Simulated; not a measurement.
Input:

Input:
```yaml
crystal:
  lattice:
    - [0.0, 2.80461, 2.80461]
    - [2.80461, 0.0, 2.80461]
    - [2.80461, 2.80461, 0.0]
  atoms:
    - { symbol: Ta, position: [0.0, 0.0, 0.0] }
    - { symbol: Te, position: [0.5, 0.5, 0.5] }
kpoints:
  mp_grid: { grid: [7, 7, 7] }
basis: { xc_grid: 2 }
hamiltonian:
  xc: pbe
  pseudopotentials: { kind: paw }
scf:
  occupations: { method: gaussian, width: 0.05 }
relax:
  f_tol: 0.02
  max_steps: 150
  cell: {}
output: { eigenvalues: true }
```

Output (shortened):

```
Pseudopotential: Ta, paw, valence charge 13
Pseudopotential: Te, paw, valence charge 16
Functional definition: PBE
Crystal: 2 atoms, lattice volume = 44.121 Å³
Basis set: ecut = 420 eV, 869 PW (Γ), exchange–correlation on 54×54×54 points (8 copies of the dense FFT grid, shifted against one another)
Bands: 19, of which v1, the nominal top of the filled ones, is band 15 counted from 1 (14 counted from 0)
Symmetry: 48 space group operations
Space group: Fm-3m (ITA 225), of the structure as read, at distance tolerance 3.5e-5 Å
k-points: 20 of 343
SCF iter   1: F=—  HF=-16910.538675 eV  |F-HF|=—  |Δ(HF+E_count)|=         —  Δρ=1.92e-3  dr2=9.32e-4  ethr=1.77e-3  ⟨swp⟩=5.8  Hψ=1911  notcnv=0
preconditioner: auto → Kerker (q_TF=auto, 2.544 Å⁻¹)
SCF iter   2: F=—  HF=-16910.538730 eV  |F-HF|=—  |Δ(HF+E_count)|=   5.56e-5  Δρ=1.24e-3  dr2=4.20e-4  ethr=3.22e-6  ⟨swp⟩=2.1  Hψ=823  notcnv=0
SCF iter   3: F=—  HF=-16910.539030 eV  |F-HF|=—  |Δ(HF+E_count)|=   3.00e-4  Δρ=3.05e-4  dr2=3.89e-5  ethr=1.45e-6  ⟨swp⟩=2.1  Hψ=643  notcnv=0
SCF iter   4: F=—  HF=-16910.539009 eV  |F-HF|=—  |Δ(HF+E_count)|=   2.12e-5  Δρ=1.78e-4  dr2=8.92e-6  ethr=1.34e-7  ⟨swp⟩=2.1  Hψ=611  notcnv=0
SCF iter   5: F=—  HF=-16910.539009 eV  |F-HF|=—  |Δ(HF+E_count)|=   1.09e-7  Δρ=4.21e-5  dr2=4.87e-7  ethr=3.07e-8  ⟨swp⟩=2.0  Hψ=655  notcnv=0
SCF iter   6: F=—  HF=-16910.539009 eV  |F-HF|=—  |Δ(HF+E_count)|=   1.54e-7  Δρ=2.31e-5  dr2=1.18e-7  ethr=3.45e-10  ⟨swp⟩=6.3  Hψ=1594  notcnv=0
SCF iter   7: F=-16910.539009 eV  HF=-16910.539009 eV  |F-HF|=1.98e-8  |Δ(HF+E_count)|=   7.31e-8  Δρ=8.28e-6  dr2=1.54e-8  ethr=3.45e-10  ⟨swp⟩=4.2  Hψ=1306  notcnv=0
SCF 1 converged in 7 iterations: F = -16910.539009 eV  dr2 = 1.54e-8
relax step   1: F+E_penalty+E_count = -16910.53900880 eV  Δ(F+E_penalty+E_count) = +0.000e0 eV  max|allowed force component| = 0.0 eV/Å  Δτ_max = 0.0000 Å  P = +5.905 GPa  Ω = 44.121 Å³  (7 SCF iters, dr2 threshold 1.00e-7 eV, accepted)
Crystal: 2 atoms, lattice volume = 50.894 Å³
Basis set: ecut = 420 eV, 965 PW (Γ), exchange–correlation on 54×54×54 points (8 copies of the dense FFT grid, shifted against one another)
iter 1 solved again at ethr=4.66e-4 eV; its pass at ethr=3.10e-3 eV (dr2=1.35e-1 eV) is discarded
SCF iter   1: F=—  HF=-16910.495408 eV  |F-HF|=—  |Δ(HF+E_count)|=         —  Δρ=1.07e-2  dr2=1.34e-1  ethr=4.66e-4  ⟨swp⟩=1.1  Hψ=2538  notcnv=0
preconditioner: auto → Kerker (q_TF=auto, 2.484 Å⁻¹)
SCF iter   2: F=—  HF=-16910.466905 eV  |F-HF|=—  |Δ(HF+E_count)|=   2.85e-2  Δρ=4.29e-3  dr2=2.12e-2  ethr=4.63e-4  ⟨swp⟩=2.0  Hψ=509  notcnv=0
SCF iter   3: F=—  HF=-16910.461741 eV  |F-HF|=—  |Δ(HF+E_count)|=   5.16e-3  Δρ=8.41e-4  dr2=2.92e-4  ethr=7.31e-5  ⟨swp⟩=2.0  Hψ=555  notcnv=0
SCF iter   4: F=—  HF=-16910.461760 eV  |F-HF|=—  |Δ(HF+E_count)|=   1.93e-5  Δρ=2.54e-4  dr2=3.83e-5  ethr=1.01e-6  ⟨swp⟩=2.5  Hψ=643  notcnv=0
SCF iter   5: F=—  HF=-16910.461769 eV  |F-HF|=—  |Δ(HF+E_count)|=   8.76e-6  Δρ=8.25e-5  dr2=4.42e-6  ethr=1.32e-7  ⟨swp⟩=2.0  Hψ=452  notcnv=0
SCF iter   6: F=—  HF=-16910.461772 eV  |F-HF|=—  |Δ(HF+E_count)|=   2.68e-6  Δρ=2.03e-5  dr2=3.12e-7  ethr=1.52e-8  ⟨swp⟩=2.2  Hψ=533  notcnv=0
SCF iter   7: F=-16910.461772 eV  HF=-16910.461772 eV  |F-HF|=2.51e-8  |Δ(HF+E_count)|=   1.57e-8  Δρ=4.92e-6  dr2=2.64e-8  ethr=6.90e-10  ⟨swp⟩=6.0  Hψ=1495  notcnv=0
SCF 2 converged in 7 iterations: F = -16910.461772 eV  dr2 = 2.64e-8
relax step   2: F+E_penalty+E_count = -16910.46177151 eV  Δ(F+E_penalty+E_count) = +7.724e-2 eV  max|allowed force component| = 0.0 eV/Å  Δτ_max = 0.0000 Å  P = -7.688 GPa  Ω = 50.894 Å³  energy of the carried Pulay correction = -1.686e-3 eV  (7 SCF iters, …
Crystal: 2 atoms, lattice volume = 46.828 Å³
Basis set: ecut = 420 eV, 941 PW (Γ), exchange–correlation on 54×54×54 points (8 copies of the dense FFT grid, shifted against one another)
iter 1 solved again at ethr=1.13e-4 eV; its pass at ethr=3.10e-3 eV (dr2=3.28e-2 eV) is discarded
SCF iter   1: F=—  HF=-16910.586892 eV  |F-HF|=—  |Δ(HF+E_count)|=         —  Δρ=5.60e-3  dr2=3.22e-2  ethr=1.13e-4  ⟨swp⟩=1.8  Hψ=2207  notcnv=0
preconditioner: auto → Kerker (q_TF=auto, 2.519 Å⁻¹)
SCF iter   2: F=—  HF=-16910.579937 eV  |F-HF|=—  |Δ(HF+E_count)|=   6.95e-3  Δρ=2.31e-3  dr2=5.30e-3  ethr=1.11e-4  ⟨swp⟩=2.0  Hψ=509  notcnv=0
SCF iter   3: F=—  HF=-16910.578538 eV  |F-HF|=—  |Δ(HF+E_count)|=   1.40e-3  Δρ=4.25e-4  dr2=7.46e-5  ethr=1.83e-5  ⟨swp⟩=2.0  Hψ=477  notcnv=0
SCF iter   4: F=—  HF=-16910.578534 eV  |F-HF|=—  |Δ(HF+E_count)|=   3.24e-6  Δρ=1.24e-4  dr2=6.38e-6  ethr=2.57e-7  ⟨swp⟩=2.3  Hψ=572  notcnv=0
SCF iter   5: F=—  HF=-16910.578538 eV  |F-HF|=—  |Δ(HF+E_count)|=   3.30e-6  Δρ=3.33e-5  dr2=6.21e-7  ethr=2.20e-8  ⟨swp⟩=1.6  Hψ=409  notcnv=0
SCF iter   6: F=—  HF=-16910.578540 eV  |F-HF|=—  |Δ(HF+E_count)|=   2.54e-6  Δρ=8.48e-6  dr2=3.89e-8  ethr=2.14e-9  ⟨swp⟩=2.1  Hψ=519  notcnv=0
SCF iter   7: F=—  HF=-16910.578540 eV  |F-HF|=—  |Δ(HF+E_count)|=   2.83e-9  Δρ=7.64e-7  dr2=1.73e-10  ethr=1.34e-10  ⟨swp⟩=2.0  Hψ=600  notcnv=0
SCF iter   8: F=-16910.578540 eV  HF=-16910.578540 eV  |F-HF|=1.09e-11  |Δ(HF+E_count)|=  2.91e-11  Δρ=1.51e-7  dr2=9.30e-12  ethr=1.00e-12  ⟨swp⟩=7.1  Hψ=1877  notcnv=0
SCF 3 converged in 8 iterations: F = -16910.578540 eV  dr2 = 9.30e-12
relax step   3: F+E_penalty+E_count = -16910.57854017 eV  Δ(F+E_penalty+E_count) = -3.953e-2 eV  max|allowed force component| = 0.0 eV/Å  Δτ_max = 0.0000 Å  P = -0.850 GPa  Ω = 46.828 Å³  energy of the carried Pulay correction = -7.038e-4 eV  (8 SCF iters, accepted)
Crystal: 2 atoms, lattice volume = 46.469 Å³
Basis set: ecut = 420 eV, 893 PW (Γ), exchange–correlation on 54×54×54 points (8 copies of the dense FFT grid, shifted against one another)
iter 1 solved again at ethr=9.91e-7 eV; its pass at ethr=3.10e-3 eV (dr2=2.87e-4 eV) is discarded
SCF iter   1: F=—  HF=-16910.579736 eV  |F-HF|=—  |Δ(HF+E_count)|=         —  Δρ=5.55e-4  dr2=3.21e-4  ethr=9.91e-7  ⟨swp⟩=2.0  Hψ=2081  notcnv=0
preconditioner: auto → Kerker (q_TF=auto, 2.522 Å⁻¹)
SCF iter   2: F=—  HF=-16910.579669 eV  |F-HF|=—  |Δ(HF+E_count)|=   6.65e-5  Δρ=2.17e-4  dr2=4.67e-5  ethr=9.91e-7  ⟨swp⟩=2.0  Hψ=441  notcnv=0
SCF iter   3: F=—  HF=-16910.579659 eV  |F-HF|=—  |Δ(HF+E_count)|=   9.93e-6  Δρ=4.77e-5  dr2=1.23e-6  ethr=1.61e-7  ⟨swp⟩=2.0  Hψ=466  notcnv=0
SCF iter   4: F=-16910.579659 eV  HF=-16910.579659 eV  |F-HF|=1.56e-8  |Δ(HF+E_count)|=   1.65e-7  Δρ=1.43e-5  dr2=7.69e-8  ethr=6.90e-10  ⟨swp⟩=6.8  Hψ=1730  notcnv=0
SCF 4 converged in 4 iterations: F = -16910.579659 eV  dr2 = 7.69e-8
relax step   4: F+E_penalty+E_count = -16910.57965908 eV  Δ(F+E_penalty+E_count) = -1.119e-3 eV  max|allowed force component| = 0.0 eV/Å  Δτ_max = 0.0000 Å  P = -0.063 GPa  Ω = 46.469 Å³  energy of the carried Pulay correction = -6.130e-4 eV  (4 SCF iters, …
Crystal: 2 atoms, lattice volume = 46.442 Å³
iter 1 solved again at ethr=5.52e-9 eV; its pass at ethr=3.10e-3 eV (dr2=1.60e-6 eV) is discarded
SCF iter   1: F=—  HF=-16910.579670 eV  |F-HF|=—  |Δ(HF+E_count)|=         —  Δρ=4.22e-5  dr2=1.79e-6  ethr=5.52e-9  ⟨swp⟩=2.0  Hψ=2065  notcnv=0
preconditioner: auto → Kerker (q_TF=auto, 2.522 Å⁻¹)
SCF iter   2: F=—  HF=-16910.579672 eV  |F-HF|=—  |Δ(HF+E_count)|=   2.03e-6  Δρ=2.01e-5  dr2=3.32e-7  ethr=5.52e-9  ⟨swp⟩=2.0  Hψ=437  notcnv=0
SCF iter   3: F=—  HF=-16910.579671 eV  |F-HF|=—  |Δ(HF+E_count)|=   5.01e-8  Δρ=6.81e-6  dr2=2.12e-8  ethr=1.14e-9  ⟨swp⟩=2.0  Hψ=457  notcnv=0
SCF iter   4: F=-16910.579672 eV  HF=-16910.579672 eV  |F-HF|=6.55e-11  |Δ(HF+E_count)|=   6.75e-9  Δρ=1.67e-6  dr2=1.80e-9  ethr=3.37e-11  ⟨swp⟩=5.8  Hψ=1457  notcnv=0
SCF 5 converged in 4 iterations: F = -16910.579672 eV  dr2 = 1.80e-9
relax step   5: F+E_penalty+E_count = -16910.57967150 eV  Δ(F+E_penalty+E_count) = -1.242e-5 eV  max|allowed force component| = 0.0 eV/Å  Δτ_max = 0.0000 Å  P = -0.002 GPa  Ω = 46.442 Å³  energy of the carried Pulay correction = -6.060e-4 eV  (4 SCF iters, …
Crystal: 2 atoms, lattice volume = 46.442 Å³
iter 1 solved again at ethr=5.76e-8 eV; its pass at ethr=3.10e-3 eV (dr2=1.67e-5 eV) is discarded
SCF iter   1: F=—  HF=-16910.579931 eV  |F-HF|=—  |Δ(HF+E_count)|=         —  Δρ=3.96e-4  dr2=1.79e-6  ethr=5.76e-8  ⟨swp⟩=3.3  Hψ=2978  notcnv=0
preconditioner: auto → Kerker (q_TF=auto, 2.522 Å⁻¹)
SCF iter   2: F=—  HF=-16910.580204 eV  |F-HF|=—  |Δ(HF+E_count)|=   2.74e-4  Δρ=2.01e-4  dr2=4.70e-7  ethr=6.18e-9  ⟨swp⟩=1.6  Hψ=517  notcnv=0
SCF iter   3: F=—  HF=-16910.580298 eV  |F-HF|=—  |Δ(HF+E_count)|=   9.38e-5  Δρ=1.19e-5  dr2=3.30e-9  ethr=1.62e-9  ⟨swp⟩=1.1  Hψ=390  notcnv=0
SCF iter   4: F=—  HF=-16910.580298 eV  |F-HF|=—  |Δ(HF+E_count)|=   3.03e-7  Δρ=9.85e-7  dr2=2.15e-10  ethr=1.14e-11  ⟨swp⟩=2.9  Hψ=659  notcnv=0
SCF iter   5: F=-16910.580298 eV  HF=-16910.580298 eV  |F-HF|=1.82e-11  |Δ(HF+E_count)|=  6.18e-11  Δρ=1.63e-7  dr2=5.88e-12  ethr=1.00e-12  ⟨swp⟩=7.7  Hψ=2013  notcnv=0
SCF 6 converged in 5 iterations: F = -16910.580298 eV  dr2 = 5.88e-12
relax step   6: F+E_penalty+E_count = -16910.58029820 eV  Δ(F+E_penalty+E_count) = -6.267e-4 eV  max|allowed force component| = 0.0 eV/Å  Δτ_max = 0.0000 Å  P = +0.002 GPa  Ω = 46.442 Å³  stress off target by 2.07e-3 GPa  SCF on the basis re-selected at this …
basis re-selected at this cell: Δ(F+E_penalty+E_count) = -6.267e-4 eV, ΔP = +0.004 GPa vs the last step
the relaxation is at rest under the 48 symmetry operations that the run kept from its start: a minimum is not shown …
SCF converged after 5 iterations
Stability not checked: this state was not tested for a lower state beside it, because too few of the mixer's solves of this state at the end of the SCF gave a …
Free energy (F): -16910.580298 eV
Harris-Foulkes:  -16910.580298 eV  (|F-HF|=1.82e-11)
Internal energy: -16910.573273 eV  (E = F + TS)
E sigma→0 (E₀):  -16910.576786 eV
Entropy (-TS):   -0.007025 eV (-3.513 meV/atom)
Fermi energy:    15.485417 eV
--- Per-component energies (eV) ---
  E_band       = -342.857676
  E_kinetic    = 547.865211
  E_local      = -1667.364412  (includes V_loc(G=0)·N_el)
  E_nonlocal   = -294.829321
  E_hartree    = 936.866550
  E_xc         = -342.159831
  E_vxc        = -307.661283  (∫ρ·V_xc dr)
  E_paw        = -13060.191763  (= ΣΔE_a)
  E_vpaw       = -494.600886  (= ΣTr[D̂ρ^β])
  E_aug_tail   = -0.000022  (compensation charges beyond the density's cutoff)
  E_ewald      = -3030.759685
  E_smearing   = -0.007025  (= −TS)
  E_closure    = 0.000000  (closes the sum)
  Σ components = -16910.580298   (vs F -16910.580298, Δ=0.00e0)
  [band-id]    e_kinetic+e_local+e_nonlocal+2·e_hartree+e_vxc+e_vpaw+e_augmentation_tail = -342.857612   (vs E_band -342.857676, Δ=6.41e-5)
--- Forces (eV/Å), atoms counted from 1 ---
  atom   1  Ta     0.00000000     0.00000000     0.00000000
  atom   2  Te     0.00000000     0.00000000     0.00000000
  max |Σ_I F_I| component: 0.0 eV/Å
--- Stress (GPa, compression-positive) ---
        0.002070       0.000000       0.000000
        0.000000       0.002070       0.000000
        0.000000       0.000000       0.002070
  P = ⅓ Tr σ = 0.0021 GPa (0.021 kbar)
--- Band table (eV; the first three rows and the last of 20) ---
  k-point 0: bands = ["-53.4661", "-22.7078", "-22.7078", "-22.6781", "-22.6781", "-22.6781", "-19.9798", "-19.9798", "-19.9798", "1.1438", "13.6261", "13.6261", "13.6261", "13.9771", "13.9771", "13.9771", "14.4322", "14.4322", "17.3525"]
  k-point 1: bands = ["-53.4659", "-22.7109", "-22.7109", "-22.6781", "-22.6776", "-22.6776", "-19.9890", "-19.9761", "-19.9761", "1.3914", "11.6962", "12.3537", "12.3537", "14.2817", "14.2817", "14.5797", "16.0109", "16.0109", "18.8149"]
  k-point 2: bands = ["-53.4655", "-22.7179", "-22.7179", "-22.6782", "-22.6764", "-22.6764", "-20.0096", "-19.9678", "-19.9678", "2.0546", "9.4574", "11.2581", "11.2581", "14.9336", "14.9336", "14.9603", "18.0968", "18.0968", "19.4857"]
  k-point 19: bands = ["-53.4648", "-22.7176", "-22.7085", "-22.6772", "-22.6758", "-22.6730", "-20.0110", "-20.0069", "-19.9794", "2.8826", "9.3969", "9.8641", "10.6009", "14.6158", "15.6773", "15.7972", "16.5315", "17.1550", "20.4838"]
--- Relaxed structure (5 steps of the walk, 4 accepted, 1 SCFs on fresh bases) ---
  F+E_penalty+E_count = -16910.58029820 eV   max|allowed force component| = 0.0 eV/Å   (the final SCF, on the basis selected at the relaxed cell)
  cell:  # Å, volume = 46.4422 Å³
    - [0.0, 2.852951391473593, 2.852951391473593]
    - [2.852951391473593, 0.0, 2.852951391473593]
    - [2.852951391473593, 2.852951391473593, 0.0]
  atoms:
    - { symbol: Ta, position: [3.3097970920962993e-47, -3.065831704472494e-47, -3.960371459093115e-47] }
    - { symbol: Te, position: [0.5, 0.5, 0.5] }
```

Cost: about 5 core-seconds (a rough figure) on shared cores.

The start of the workflow was typed in or built on a structure type; neither database checked (COD, Materials Project) lists it. Whether it is the stable phase at ambient conditions was not checked. The cell was relaxed with PBE under the symmetry of its start; whether a distortion lowers the energy is not shown. The run is not spin-polarised. Its formation energy is positive at this level, so the cell may be metastable or incomplete. Spin–orbit coupling is left out wherever it is not named.

Potentials: the later of the program's two PAW sets.

The program is a plane-wave DFT code.
